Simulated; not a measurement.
## How far is this In2As from the hull?

Method: DFT PBE, scalar-relativistic, plane waves, PAW. All cells share a 420 eV cutoff and Γ-centred k meshes spaced at most about 0.3 Å⁻¹ (about 0.25 or finer for metals, 2π included). No spin polarisation.

Formation energies are uncorrected and refer to the elements' standard structures at the same level.

These are static total energies at zero pressure. In In2As F-43m an odd number of electrons in the primitive cell allows no gap without spin; a larger cell or a magnetic state could open one. The reference form of As is held partly by dispersion forces, which this level lacks.

The competitors are the elements and 2 reference phases of this chemical system (from databases or known types: In3As, InAs), relaxed at the same level; other known phases may be missing.

The candidate was reached from: Cu2Se type (F-43m).

```xyz
3
Lattice="0.0000 3.5005 3.5005 3.5005 0.0000 3.5005 3.5005 3.5005 0.0000" Properties=species:S:1:pos:R:3 pbc="T T T"
In    1.7503    1.7503    1.7503
In    3.5005    3.5005    3.5005
As    0.0000    0.0000    0.0000
```

Question: Is it stable, and against what?

Answer: Not stable. Its formation energy is 0.157 eV/atom. The lowest competing mixture at this composition is this:

```csv
phase,space group,source,share of atoms,ΔE_f (eV/atom)
In,-,element,0.3333,-0.0017
InAs,F-43m (No. 216),COD,0.6667,-0.244
```

The lowest database cell of In (-0.0017) lies slightly below the reference, hence the non-zero entry.

The mixture lies at -0.163 eV/atom, and the candidate lies 0.32 eV/atom above it. The candidate matches no cell in the subsets of the Crystallography Open Database and the Materials Project at hand. A phase this far over the hull is unlikely to be made.
